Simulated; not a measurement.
209Bi nuclear quadrupole resonance in Bi2Se3 at a changed volume

Cell: an entry of the Crystallography Open Database (COD), relaxed with PBE at fixed cell and then changed (volume scaled by 1.04, ions relaxed).

```
Bi Se
1.0
     1.99082    1.14940    9.26298
    -1.99082    1.14940    9.26298
     0.00000   -2.29880    9.26298
Bi Se
2 3
Cartesian
  0.0000 0.0000 16.6096
  0.0000 0.0000 11.1794
  0.0000 0.0000 22.0661
  0.0000 0.0000 5.7229
  0.0000 0.0000 0.0000
```

Atom numbers follow the list; atoms alike are taken as one site, whose name carries the number of the first.

All values are calculated (DFT, PBE, plane waves and PAW, scalar-relativistic, 420 eV cutoff, Γ-centred 14×14×14 k-points, Fermi–Dirac smearing 0.05 eV), not measured.

209Bi: I = 9/2, Q = -516.0 mb (year-2017 value). Static lattice, zero field.

(1) Predict the zero-field 209Bi lines of each site.

## Answers

(1) For I = 9/2 and η = 0 the lines are |C_Q|/24 times 1, 2, 3 and 4; η shifts the lowest up most.

```tsv
site	atoms	V_zz (10²¹ V/m²)	C_Q (MHz)	η	line frequencies (MHz)
Bi	1, 2	2.03	-25.3	0.00	1.05, 2.11, 3.16, 4.21
```

An axis of threefold or higher order runs through Bi, so V_zz lies along it and η is zero.

With no gap above 0.1 eV, as in a metal, the gradients can converge slowly in k. Spin–orbit coupling is left out, which by the program's warning shifts gradients at and beside heavy atoms such as Bi by some per cent, and by up to a factor of two. Newer work puts Q(²⁰⁹Bi) near −420 mb, which would lower these couplings by about a fifth. Semilocal functionals make gaps too small and can close them, so the real compound need not be a metal. At this changed cell the PBE pressure is 9 GPa.

The relaxation (4 steps) took 2.4 min of wall time (2.4 min of CPU time) and 1.6 GiB at its peak, on 1 thread of Intel Xeon 6975P-C (Granite Rapids) (x86_64; 16 cores open to the job, memory cap 3.0 GiB, no GPU), a shared host with a load of 0.4 a core.
